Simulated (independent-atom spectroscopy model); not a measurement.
Ion backscattering of Eu₂ZrO₄

Material: Eu₂ZrO₄, density 6.961 g/cm³ (from a DFT-relaxed cell). Simulated ion backscattering from a thin film (Rutherford cross sections with L'Ecuyer screening, mean atomic weights, no energy loss or resonances); ideal resolution, and atoms about as light as the ion give no peak.

Conditions: 2.3 MeV ⁴He ions, scattering angle 160°.

| energy (keV) | assignment | relative intensity | kinematic factor | cross section (b/sr) |
| --- | --- | --- | --- | --- |
| 853 | O | 2.9 | 0.3708 | 0.0590 |
| 1940 | Zr | 20.2 | 0.8434 | 1.65 |
| 2077 | Eu | 100.0 | 0.9028 | 4.08 |
